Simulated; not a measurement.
VP (NiAs type, P6_3/mmc), a = b = 3.147 Å, c = 6.191 Å, α = β = 90.00°, γ = 120.00°.

This is the r²SCAN-relaxed structure.

Problem. All from r²SCAN in a plane-wave PAW code, unless another level is named. Give the electronic character.

Solution. metallic (no gap).

Problem. And the density of states at the Fermi level?

Solution. 0.55 states/eV per atom (mean over ±0.08 eV).

Problem. Next, the formation energy from the elements (no fitted shifts)?

Solution. -0.89 eV/atom.

The first step of the workflow began from a Materials Project structure, measured or hypothetical; the Crystallography Open Database files this formula in space group No. 194, but the cells were not matched. Whether it is the stable phase at ambient conditions was not checked. The r²SCAN relaxation kept the symmetry of its start; its stability against distortions is not shown here. The run is not spin-polarised. The references are the lowest solids computed at this level, not always the standard phases.

Potentials: the later of the program's two PAW sets.
